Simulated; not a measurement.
In2O3:
```xyz
10
Lattice="2.7564 1.5914 4.8447 -2.7564 1.5914 4.8447 0.0000 -3.1828 4.8447" Properties=species:S:1:pos:R:3 pbc="T T T"
In     0.0000     0.0000     2.0719
In     0.0000     0.0000    12.4622
In     0.0000     0.0000     5.1951
In     0.0000     0.0000     9.3389
O      0.8153    -1.7706     8.4782
O     -0.8153     1.7706     6.0559
O      1.1257     1.5914     8.4782
O     -1.1257    -1.5914     6.0559
O     -1.9410     0.1792     8.4782
O      1.9410    -0.1792     6.0559
```

Relaxed with PBEsol. Special points in fractions of this cell's reciprocal vectors: Γ (0.000, 0.000, 0.000); T (0.500, 0.500, 0.500); H2 (0.761, 0.239, 0.500); H0 (0.500, -0.239, 0.239); L (0.500, 0.000, 0.000); S0 (0.369, -0.369, 0.000); S2 (0.631, 0.000, 0.369); F (0.500, 0.000, 0.500).

### Question
List the band energies nearest the valence-band maximum at these points for PBEsol in a plane-wave PAW code.

### Answer
In eV from the valence-band maximum; about four levels below and three above (degenerate sets whole), none deeper than 8.9 eV; points with the same levels are listed once.

| k | below | above |
|---|---|---|
| Γ | -0.27 -0.27 -0.05 -0.05 | 1.11 5.36 6.11 |
| T | -0.20 -0.20 -0.20 -0.20 | 4.26 4.26 7.02 7.02 |
| H2 | -0.35 -0.35 -0.16 -0.16 | 5.44 5.44 5.75 5.75 |
| L | -0.74 -0.74 -0.07 -0.07 | 4.82 4.82 5.73 5.73 |
| S0 | -0.47 -0.27 -0.21 -0.08 | 5.15 5.38 5.58 |
| F | -0.56 -0.35 -0.09 -0.04 | 5.04 5.37 6.33 |

Space group R-3c (corundum). The first step of the workflow began from a Materials Project structure, measured or hypothetical; the Crystallography Open Database files this formula in space group No. 167, but the cells were not matched. It is not the phase usual at ambient conditions (space group No. 206). The cell was relaxed with PBEsol under the symmetry of its start; whether a distortion lowers the energy is not shown. Scalar-relativistic: spin–orbit coupling is off unless named, which matters more the heavier the elements.

Potentials: the earlier of the program's two PAW sets. The files were generated under PBE; for other functionals the program regenerates the frozen cores, and for LDA and PBEsol the local potential too.
